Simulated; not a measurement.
NbW: what symmetry allows forces and stress to be

```
Nb W
1.0
     1.65044   -2.14176    0.00000
     1.65044    2.14176    0.00000
     0.00000    0.00000    4.52299
Nb W
1 1
Direct
  0.07728 0.07728 0.00000
  0.42272 0.42272 0.50000
```

Method: DFT PBEsol, scalar-relativistic, plane waves, PAW.

Cutoff 420 eV; k points 16×16×10 on the computed 2-atom cell (Γ-centred); Gaussian smearing, width 0.10 eV; no spin polarisation.

This distorted cell has space group Amm2, with 4 operations.

Question: Without a calculation: in which directions can each atom feel a force?

Answer: A force must be left unchanged by every operation that keeps its atom in place, so it lies in the space that those operations leave fixed. Atoms that the group maps onto each other feel forces of one size.
| atom | site symmetry | operations at the site | equivalent to atom | allowed force (Cartesian) |
| --- | --- | --- | --- | --- |
| Nb1 | mm2 | 4 | 1 | along (1.00, 0.00, 0.00) |
| W2 | mm2 | 4 | 2 | along (1.00, 0.00, 0.00) |

That leaves 2 independent force components of 6, tied by 1 condition that the forces sum to zero, so 1 remains. A relaxation in this cell that keeps the symmetry moves the atoms in these directions alone.

Question: And the stress tensor?

Answer: It must be invariant under the point group, which leaves 3 independent components: yz, xz, xy vanish.

Question: Do the computed values obey this?

Answer: Yes. Forces (eV/Å):
```
Nb1 -2.399  0.000  0.000
W2   2.399  0.000  0.000
```

Stress (GPa, compression positive, xx yy zz yz xz xy): 4.62 16.33 25.81 0.00 0.00 0.00. The program imposes the same operations on density, forces and stress, so this confirms the analysis and is no independent test of the calculation.

Spin–orbit coupling is left out, which can shift energies with elements as heavy as these.

The PBEsol single point behind this (2 atoms in its input) took 12 s of wall time on one thread (processor not recorded). Command: `dft run input.yaml --threads 1 --pin off --max-ram 1331MiB --backend cpu --events-out ev --progress --plain --runs-dir out`. The program was a development build.
